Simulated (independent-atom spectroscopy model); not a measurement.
Simulated for a thin foil from relativistic binary-encounter-Bethe cross sections with tabulated yields, Coster-Kronig feeding and branching; no absorption or detector response. Only a fixed set of main lines is modelled (Kα, Kβ; from Sc Lℓ, Lη, Lα, Lβ1-4,6,15, Lγ1-3; from Gd Mα and Mβ, which are rough), and Siegbahn partners within 80 eV are merged at their weighted mean. Lines under 0.5 % are left out. Conditions: 80 keV beam, spectrum up to 40 keV.

Question: Which composition gives this spectrum?

```csv
energy (keV),relative intensity
0.677,100.0
1.686,2.0
1.762,0.74
1.922,50.7
1.996,21.6
2.068,3.2
3.313,15.6
3.590,1.8
14.933,20.3
16.734,3.3
```

In this model the signal per atom, relative to the largest, is 0.592 for the peak at 0.677, 1.00 for the peak at 1.922, 0.923 for the peak at 3.313.

A. K₂Y₃F₂₀
B. K₃YF₆
C. K₂Y₃F₁₀
D. KY₃F₁₀

Answer: D. Assignments: 0.677 F Kα1,2, 1.686 Y Lℓ, 1.762 Y Lη, 1.922 Y Lα1,2, 1.996 Y Lβ1, 2.068 Y Lβ3,4, 3.313 K Kα1,2, 3.590 K Kβ1,3, 14.933 Y Kα1,2, 16.734 Y Kβ1,3. Intensity over signal per atom gives F 100.0/0.592 ≈ 170, Y 50.7/1.00 ≈ 51, K 15.6/0.923 ≈ 17, in the ratio 10 : 3 : 1.
